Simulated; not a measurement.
A run. Input:

Input:
```yaml
crystal:
  lattice:
    - [0.0, 2.4794654692, 2.4794654692]
    - [2.4794654692, 0.0, 2.4794654692]
    - [2.4794654692, 2.4794654692, 0.0]
  atoms:
    - { symbol: Pb, position: [0.0, 0.0, 0.0] }
kpoints:
  mp_grid: { grid: [14, 14, 14] }
  band_path:
    path:
      - [[0.0, 0.0, 0.0], [0.5, 0.0, 0.5], [0.625, 0.25, 0.625]]  # Γ-X-U
      - [[0.375, 0.375, 0.75], [0.0, 0.0, 0.0], [0.5, 0.5, 0.5], [0.5, 0.25, 0.75], [0.5, 0.0, 0.5]]  # K-Γ-L-W-X
    npoints: 18
basis: { xc_grid: 2 }
hamiltonian:
  xc: pbe
  dispersion: d3bj
  pseudopotentials: { paw: { folder: ./paw }, kind: paw }
scf:
  n_extra_bands: 8
  convergence: { dr2_threshold: 0.0000000001 }
  occupations: { method: gaussian, width: 0.1 }
checkpoint: { write: metal.run }
output:
  forces: true
  stress: true
  eigenvalues: true
  cutoff_correction: 700 eV
  dos:
    e_range: [-15.0, 12.0]
    de: 0.05
    nscf_kmesh: { grid: [22, 22, 22] }
    projected: { site_lists: { cell: [Pb] } }
```

Output (shortened):

```
Pseudopotential: Pb, paw, valence charge 14
Functional definition: PBE
Crystal: 1 atoms, lattice volume = 30.486 Å³
Basis set: ecut = 420 eV, 609 PW (Γ), exchange–correlation on 48×48×48 points (8 copies of the dense FFT grid, shifted against one another)
Bands: 15, of which v1, the nominal top of the filled ones, is band 7 counted from 1 (6 counted from 0)
Symmetry: 48 space group operations
Space group: Fm-3m (ITA 225), of the structure as read, at distance tolerance 3.1e-5 Å
k-points: 104 of 2744
SCF iter   1: F=—  HF=-11909.244673 eV  |F-HF|=—  |Δ(HF+E_count)|=         —  Δρ=7.53e-3  dr2=2.74e-2  ethr=3.10e-3  ⟨swp⟩=6.1  Hψ=10131  notcnv=0  defer=47
preconditioner: auto → none
SCF iter   2: F=—  HF=-11909.237105 eV  |F-HF|=—  |Δ(HF+E_count)|=   7.57e-3  Δρ=4.86e-3  dr2=1.12e-2  ethr=1.96e-4  ⟨swp⟩=1.2  Hψ=2411  notcnv=0  defer=129
SCF iter   3: F=—  HF=-11909.233921 eV  |F-HF|=—  |Δ(HF+E_count)|=   3.18e-3  Δρ=5.97e-4  dr2=6.40e-5  ethr=7.98e-5  ⟨swp⟩=2.6  Hψ=2147  notcnv=0  defer=129
SCF iter   4: F=—  HF=-11909.233913 eV  |F-HF|=—  |Δ(HF+E_count)|=   8.02e-6  Δρ=1.29e-4  dr2=7.94e-6  ethr=4.57e-7  ⟨swp⟩=2.0  Hψ=2306  notcnv=0  defer=202
SCF iter   5: F=—  HF=-11909.233912 eV  |F-HF|=—  |Δ(HF+E_count)|=   1.25e-6  Δρ=2.43e-5  dr2=1.82e-7  ethr=5.67e-8  ⟨swp⟩=2.7  Hψ=2085  notcnv=0  defer=202
SCF iter   6: F=—  HF=-11909.233911 eV  |F-HF|=—  |Δ(HF+E_count)|=   7.85e-7  Δρ=3.56e-6  dr2=5.18e-9  ethr=1.30e-9  ⟨swp⟩=2.6  Hψ=2086  notcnv=0  defer=202
SCF iter   7: F=-11909.233911 eV  HF=-11909.233911 eV  |F-HF|=1.82e-12  |Δ(HF+E_count)|=   3.79e-9  Δρ=2.07e-7  dr2=7.61e-12  ethr=1.00e-12  ⟨swp⟩=9.5  Hψ=9352  notcnv=0
SCF 1 converged in 7 iterations: F = -11909.233911 eV  dr2 = 7.61e-12
NSCF: frozen V_eff on 110 k-points
NSCF: frozen V_eff on 328 k-points
SCF converged after 7 iterations
Free energy (F): -11909.233911 eV
Harris-Foulkes:  -11909.233911 eV  (|F-HF|=1.82e-12)
Internal energy: -11909.231746 eV  (E = F + TS)
E sigma→0 (E₀):  -11909.232829 eV
Entropy (-TS):   -0.002165 eV (-2.165 meV/atom)
Estimated correction to a cutoff of 700 eV: -0.001059 eV
Fermi energy:    11.120033 eV
--- Per-component energies (eV) ---
  E_band       = -34.973632
  E_kinetic    = 293.321889
  E_local      = -981.351831  (includes V_loc(G=0)·N_el)
  E_nonlocal   = 305.135675
  E_hartree    = 377.784195
  E_xc         = -205.940572
  E_vxc        = -138.167086  (∫ρ·V_xc dr)
  E_paw        = -10393.057223  (= ΣΔE_a)
  E_vpaw       = -269.480593  (= ΣTr[D̂ρ^β])
  E_aug_tail   = -0.000005  (compensation charges beyond the density's cutoff)
  E_ewald      = -1304.716308
  E_disp       = -0.407566  (pairwise vdW)
  E_smearing   = -0.002165  (= −TS)
  E_closure    = 0.000000  (closes the sum)
  Σ components = -11909.233911   (vs F -11909.233911, Δ=0.00e0)
  [band-id]    e_kinetic+e_local+e_nonlocal+2·e_hartree+e_vxc+e_vpaw+e_augmentation_tail = -34.973561   (vs E_band -34.973632, Δ=7.11e-5)
--- Forces (eV/Å), atoms counted from 1 ---
  atom   1  Pb     0.00000000     0.00000000     0.00000000
  max |Σ_I F_I| component: 0.0 eV/Å
--- Stress (GPa, compression-positive) ---
        0.000105       0.000000       0.000000
        0.000000       0.000105       0.000000
        0.000000       0.000000       0.000105
  P = ⅓ Tr σ = 0.0001 GPa (0.001 kbar)
--- Band table (eV; the first three rows and the last of 104) ---
  k-point 0: bands = ["-5.9849", "-5.9849", "-5.9849", "-5.8469", "-5.8469", "-0.6353", "18.4644", "18.4644", "18.4644", "20.8341", "22.3440", "23.5256", "23.5256", "23.5256", "25.7218"]
  k-point 1: bands = ["-5.9850", "-5.9776", "-5.9776", "-5.8474", "-5.8474", "-0.5375", "17.2732", "18.3410", "18.3410", "20.6023", "22.8805", "23.7448", "23.7448", "24.7227", "25.1648"]
  k-point 2: bands = ["-5.9861", "-5.9609", "-5.9609", "-5.8448", "-5.8448", "-0.2440", "15.1131", "18.0275", "18.0275", "20.3135", "23.7022", "24.1613", "24.2455", "24.2455", "24.6944"]
  k-point 103: bands = ["-5.9779", "-5.9762", "-5.8731", "-5.7952", "-5.6807", "4.4601", "9.2453", "10.2520", "11.4143", "21.2753", "22.1237", "24.3315", "24.5398", "31.2535", "31.9144"]
```

Cost: about 9 core-seconds (a rough figure) on shared cores.

Symmetry was held in the PBE+D3(BJ) relaxation. The pairwise dispersion correction was not fitted to metals. Spin–orbit coupling is left out wherever it is not named.

Potentials: the earlier of the program's two PAW sets.

The program is a plane-wave DFT code.
